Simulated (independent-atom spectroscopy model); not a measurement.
# Ion backscattering of NdGa₂

Material: NdGa₂, density 6.922 g/cm³ (from a cell in the Crystallography Open Database). Calculated for a thin film: kinematic factor at the mean atomic weight, Rutherford cross section in the laboratory frame with L'Ecuyer screening, area = atoms × cross section. Energy loss, isotope splitting and nuclear resonances are left out, resolution is ideal, and atoms about as light as the ion give no peak.

Conditions: 1.5 MeV ⁴He ions, scattering angle 170°.

| energy (keV) | assignment | relative intensity | kinematic factor | cross section (b/sr) |
| --- | --- | --- | --- | --- |
| 1194 | Ga | 53.6 | 0.7960 | 2.22 |
| 1344 | Nd | 100.0 | 0.8957 | 8.28 |
